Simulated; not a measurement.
**Y5Ge3C: 73Ge nuclear quadrupole resonance**

Cell: a Materials Project structure (computed, not necessarily an observed phase), atoms as given.

Space group P6_3/mcm (No. 193); a = 8.4879, c = 6.5054 Å, γ = 120.00°.

| site | Wyckoff | site symmetry | x | y | z |
| --- | --- | --- | --- | --- | --- |
| Y1 | 4d | 3.2 | 0.6667 | 0.3333 | 0.5000 |
| Y5 | 6g | m2m | 0.7791 | 0.7791 | 0.2500 |
| Ge | 6g | m2m | 0.4093 | 0.4093 | 0.2500 |
| C | 2b | -3.m | 0.0000 | 0.0000 | 0.5000 |

One atom of each set is listed.

Level of theory: DFT, r2SCAN, plane waves and PAW, scalar-relativistic, 500 eV cutoff, Γ-centred 5×5×5 k-points, Fermi–Dirac smearing 0.05 eV.

73Ge: I = 9/2, Q = -196.0 mb (year-2017 value). Static lattice, zero field.

Q: At which frequencies do the 73Ge NQR lines lie?

A: For I = 9/2 and η = 0 the lines are |C_Q|/24 times 1, 2, 3 and 4; η shifts the lowest up most.

```tsv
site	atoms	V_zz (10²¹ V/m²)	C_Q (MHz)	η	line frequencies (MHz)
Ge	6	9.79	-46.4	0.22	2.63, 3.69, 5.75, 7.71
```

The run finds no gap above 0.1 eV (a metal, or nearly one), so the gradients can move by 10 % or more with the k-mesh. Without spin–orbit coupling (the program notes it for Y) the gradients can shift by some per cent, and by up to a factor of two, as the program warns.

Hardware: 1 thread of Arm Neoverse V1 (aarch64; 8 cores open to the job, memory cap 2.5 GiB, no GPU), a shared host with a load of 0.4 a core. Wall time 2.4 min, CPU time 2.4 min, peak memory 1.8 GiB.
